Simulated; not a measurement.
**Calculated 101Ru nuclear quadrupole resonance for Ru under strain**

Cell: a structure deposited in the COD, relaxed with PBE at fixed cell and then changed (z stretched by 2 %, ions relaxed).

```xyz
2
Lattice="2.7058 0.0000 0.0000 -1.3529 2.3433 0.0000 0.0000 0.0000 4.3675" Properties=species:S:1:pos:R:3 pbc="T T T"
Ru    0.0000    1.5622    1.0919
Ru    1.3529    0.7811    3.2757
```

Atom numbers follow the list; atoms alike are taken as one site, whose name carries the number of the first.

The numbers come from a DFT calculation (PBE, plane waves and PAW, scalar-relativistic, 420 eV cutoff, Γ-centred 20×20×11 k-points, Fermi–Dirac smearing 0.05 eV).

101Ru: I = 5/2, Q = 457.0 mb (year-2017 value). Static lattice, zero field.

Task: The simulated lines lie at 0.996, 1.99 MHz. What are |C_Q|, η and |V_zz| at Ru?

Result: For I = 5/2 and η = 0 the lines are 3|C_Q|/20 and twice that; η pulls their ratio below 2. Here |C_Q| = 6.64 MHz, η = 0.00 and |V_zz| = 0.60 × 10²¹ V/m². The calculation gives V_zz negative; the lines don't show the sign. The site has 12 Ru at 2.69–2.71 Å.

An axis of threefold or higher order runs through Ru, so V_zz lies along it and η is zero.

The run finds no gap above 0.1 eV (a metal, or nearly one), so the gradients can move by 10 % or more with the k-mesh. Without spin–orbit coupling (the program notes it for Ru) the gradients can shift by some per cent, and by up to a factor of two, as the program warns. With these PAW files V_zz is typically within 2 to 3 % of all-electron values, but misses above 10 % occur on Ru.

Timing: the run behind this (2 atoms in its input) took 5.1 s on one thread of Intel Xeon 6975P-C (Granite Rapids), with a peak memory of 0.52 GiB. Launch command: `dft run input.yaml --threads 1 --pin off --max-ram 3072MiB --backend cpu --events-out ev --progress --plain --runs-dir out`. The host was shared with other jobs. The program was a development build.
